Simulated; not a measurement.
The relaxed structure here is a generated cell of Zr2Ge: the first start was made by placing the elements on the sites of a structure type, and the end was not matched to a known phase here, so it may be hypothetical.

A relaxed structure of Zr2Ge. These are r2SCAN (plane waves to 500 eV, PAW, scalar-relativistic) values and carry that method's errors.

```cif
data_Ge3Zr6
_chemical_formula_sum 'Ge3 Zr6'
_space_group_name_H-M_alt 'P 1'
_space_group_IT_number 1
_cell_length_a 5.27693
_cell_length_b 5.27693
_cell_length_c 7.49316
_cell_angle_alpha 90.000
_cell_angle_beta 90.000
_cell_angle_gamma 120.000
loop_
_space_group_symop_operation_xyz
  'x, y, z'
loop_
_atom_site_label
_atom_site_type_symbol
_atom_site_fract_x
_atom_site_fract_y
_atom_site_fract_z
_atom_site_occupancy
Ge1 Ge 0.50000 0.00000 0.50000 1
Ge2 Ge 0.00000 0.50000 0.83333 1
Ge3 Ge 0.50000 0.50000 0.16667 1
Zr1 Zr 0.17409 0.34817 0.50000 1
Zr2 Zr 0.65183 0.82591 0.83333 1
Zr3 Zr 0.17409 0.82591 0.16667 1
Zr4 Zr 0.82591 0.65183 0.50000 1
Zr5 Zr 0.34817 0.17409 0.83333 1
Zr6 Zr 0.82591 0.17409 0.16667 1
```

Find the space group and the Wyckoff positions (tolerance 0.01 Å).

Space group P6₄22 (No. 181); a = 5.277 Å, b = 5.277 Å, c = 7.493 Å, α = 90.00°, β = 90.00°, γ = 120.00°

```tsv
atom	site	symmetry	x	y	z
Ge	3d	222	0.5000	0.0000	0.5000
Zr	6j	..2	0.1741	0.3482	0.5000
```

Give the shortest distances between elements (the closest pairs, up to four, under 3.6 Å).

Ge–Zr 2.91 Å; Zr–Zr 2.96 Å.

| Item | Result |
|---|---|
| Volume per atom | 20.08 Å³ |
| Band gap | zero (metallic) |
| Density of states at the Fermi level | about 0.63 states/eV/atom (0.05 eV Fermi–Dirac broadening, 10×10×6 k-mesh) |

No spin polarisation in the result.

The run could not lose the symmetry of its start; a randomly shaken copy of 9 atoms returns to this structure.
